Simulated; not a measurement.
Data:

In2O3:
Space group P-3m1 (No. 164); a = 3.4178 Å, b = 3.4178 Å, c = 6.0542 Å, α = 90.00°, β = 90.00°, γ = 120.00°

```json
[
 {"atom": "In", "site": "2d", "symmetry": "3m.", "x": "0.3333", "y": "0.6667", "z": "0.2377"},
 {"atom": "O", "site": "2d", "symmetry": "3m.", "x": "0.6667", "y": "0.3333", "z": "0.3463"},
 {"atom": "O", "site": "1a", "symmetry": "-3m.", "x": "0.0000", "y": "0.0000", "z": "0.0000"}
]
```

This is the r²SCAN+D4-relaxed structure.

Question: All from plane-wave PAW r²SCAN+D4, unless another level is named. Estimate the Bader charges.

Answer: In +1.94, O -1.34 to -1.27 e.

The start of the workflow was typed in or built on a structure type; neither database checked (COD, Materials Project) lists it. It is not the phase usual at ambient conditions (space group No. 206). The cell was relaxed with r²SCAN+D4 under the symmetry of its start. At this level the phase is mechanically unstable. The volume moved by -25 % from the start of the relaxation.

Potentials: the earlier of the program's two PAW sets. The files were generated under PBE; for other functionals the program regenerates the frozen cores, and for LDA and PBEsol the local potential too.
